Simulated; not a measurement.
AgI (zinc blende, space group No. 216) under volume change, LDA in a plane-wave PAW code, scaled uniformly.

```csv
V (Å³/atom),E − E(relaxed) (meV/atom),P (GPa),gap on the k-mesh (eV)
29.098,40.8,5.01,1.07
30.058,16.9,3.02,1.07
31.017,4.0,1.37,1.06
31.976,0.0,0.00,1.06
32.936,3.5,-1.13,1.06
33.895,13.1,-2.07,1.05
34.854,27.9,-2.84,1.06
```

**Question.** What does a third-order Birch–Murnaghan fit give for V₀, B₀ and B′?

**Answer.** V₀ = 31.98 Å³/atom, B₀ = 41.4 GPa, B′ = 5.3.

Space group F-43m (zinc blende). Symmetry was held in the LDA relaxation; phonons on a q-mesh show no instability. The run is not spin-polarised. Scalar-relativistic: spin–orbit coupling is off unless named, which matters more the heavier the elements.

Potentials: the later of the program's two PAW sets.
